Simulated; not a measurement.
EuIr$_{2}$:
```xyz
6
Lattice="0.0000 3.8080 3.8080 3.8080 0.0000 3.8080 3.8080 3.8080 0.0000" Properties=species:S:1:pos:R:3 pbc="T T T"
Eu     1.9040     1.9040     1.9040
Eu     0.0000     0.0000     0.0000
Ir     2.8560     4.7600     2.8560
Ir     4.7600     4.7600     4.7600
Ir     4.7600     2.8560     2.8560
Ir     2.8560     2.8560     4.7600
```
The run started spin-polarised and ended with the Eu moments ordered ferromagnetically.

Relaxed with r²SCAN.

Which orbitals make up the states near the Fermi level in DFT-r²SCAN with PAW potentials?

Within 0.5 eV of the Fermi level: Eu 4f 70 %, Ir 5d 25 %. Projections are on Löwdin-orthogonalised atomic valence shells; empty p or d shells of many metals are not among them.

Tabulate the density of states.

States/eV per cell of 6 atoms, in 0.25 eV bins, energy from the Fermi level.

```csv
E (eV),total,Ir 5d,Eu 4f,Eu 5d
-7.85,0.62,0.20,0.00,0.02
-7.60,0.84,0.29,0.00,0.04
-7.35,1.30,0.49,0.00,0.09
-7.10,1.30,0.50,0.00,0.12
-6.85,1.17,0.44,0.00,0.13
-6.60,1.00,0.38,0.00,0.14
-6.35,0.67,0.25,0.00,0.11
-6.10,0.25,0.10,0.00,0.05
-5.85,1.57,0.84,0.00,0.26
-5.60,4.14,2.55,0.02,0.59
-5.35,4.73,2.98,0.03,0.63
-5.10,4.12,2.98,0.03,0.39
-4.85,4.73,3.58,0.03,0.38
-4.60,5.83,4.43,0.04,0.45
-4.35,7.28,5.37,0.05,0.63
-4.10,9.14,7.58,0.05,0.70
-3.85,8.70,7.50,0.07,0.58
-3.60,8.95,7.49,0.08,0.67
-3.35,8.58,6.96,0.10,0.80
-3.10,6.62,5.30,0.07,0.71
-2.85,7.55,5.90,0.12,0.82
-2.60,8.45,6.40,0.14,0.83
-2.35,6.82,5.25,0.14,0.76
-2.10,7.52,5.80,0.20,0.82
-1.85,6.63,4.88,0.20,0.84
-1.60,6.25,4.57,0.28,0.78
-1.35,6.56,4.85,0.45,0.69
-1.10,11.91,9.14,1.42,0.77
-0.85,10.20,7.15,2.26,0.48
-0.60,13.58,2.53,10.47,0.30
-0.35,35.09,4.53,29.70,0.47
-0.10,13.88,4.96,8.10,0.50
0.15,5.89,3.92,1.39,0.36
0.40,2.93,1.98,0.27,0.47
0.65,2.42,1.51,0.11,0.49
0.90,3.75,2.03,0.13,0.88
1.15,5.04,2.64,0.14,1.13
1.40,2.95,1.36,0.10,0.79
1.65,2.13,0.68,0.07,0.85
1.90,2.35,0.58,0.07,0.94
2.15,2.65,0.55,0.09,1.00
2.40,2.08,0.74,0.06,0.83
2.65,3.79,1.58,0.03,1.99
2.90,4.19,1.43,0.05,2.44
3.15,4.01,1.25,0.06,2.40
3.40,5.82,1.76,0.11,3.50
3.65,6.70,2.06,0.16,3.77
3.90,5.04,1.33,0.20,2.75
4.15,5.60,1.21,0.28,3.12
4.40,3.05,0.60,0.24,1.53
4.65,1.52,0.23,0.19,0.74
```

Space group Fd-3m (cubic Laves (MgCu2 type)). The first step of the workflow began from a Materials Project structure, measured or hypothetical; the Crystallography Open Database copy checked does not list it. Whether it is the stable phase at ambient conditions was not checked. The r²SCAN relaxation kept the symmetry of its start; whether a distortion lowers the energy is not shown. The final state is ferromagnetic, chosen from 3 collinear starts compared on coarse meshes (ties went to the first, and starts can fall back to one state), not a proven ground state. The 4f shell is in the valence, and the state reached may lie above the lowest one. Other orbital occupations within this spin state were not tried. No Hubbard U is applied. Spin–orbit coupling is left out wherever it is not named.

Potentials: the later of the program's two PAW sets.
